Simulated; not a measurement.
# Two-dimensional W, first-principles data

W:
```yaml
crystal:
  lattice:
    - [4.14312, 0.00000, 0.00000]
    - [-2.07156, 3.58805, 0.00000]
    - [0.00000, 0.00000, 26.00000]
  atoms:
    - { symbol: W, position: [0.33333, 0.66667, 0.50000] }
    - { symbol: W, position: [0.66667, 0.33333, 0.50000] }
```
The run is spin-polarised; directions of the spins, atom by atom: ↑ ↓.
The layer is periodic in x and y and isolated along z.

Method: the unnamed program at the PBE level (PAW). Lattice and atoms are relaxed at this level; other levels are named.

Structure:

```yaml
In-plane lattice: a = 4.143 Å
distance_between_the_outermost_nuclei: 0.00 Å
```

Electronic structure:

```yaml
band_gap: 0.19 eV (indirect)
valence_band_maximum: at K
conduction_band_minimum: at M
Ionisation potential (Kohn–Sham): 4.93 eV
Electron affinity (Kohn–Sham): 4.74 eV
Electron effective mass, in the valley at M: 0.48 along x, 0.22 along y (mₑ)
Hole effective mass, in the valley at K: 1.0 mₑ
```

Magnetism:

```yaml
magnetic_order: antiferromagnetic
net_moment: 0.00 μB per atom
```

Space group P6/mmm (flat honeycomb-type). The layer was typed in or built on a layer type; whether it exists free-standing was not checked. It is flat by the symmetry kept. The cell was relaxed with PBE under the symmetry of its start, as lowered by the spin order; whether a distortion lowers the energy is not shown. Spin order of the final state: antiferromagnetic, the lowest of those tried (a ferromagnetic start and two antiferromagnetic starts in doubled cells lost their moments and ended higher), not a proven ground state. Point labels and valley counts follow the cell and symmetry of the run, lower than the named group. Spin–orbit coupling is left out wherever it is not named.

Potentials: the later of the program's two PAW sets.
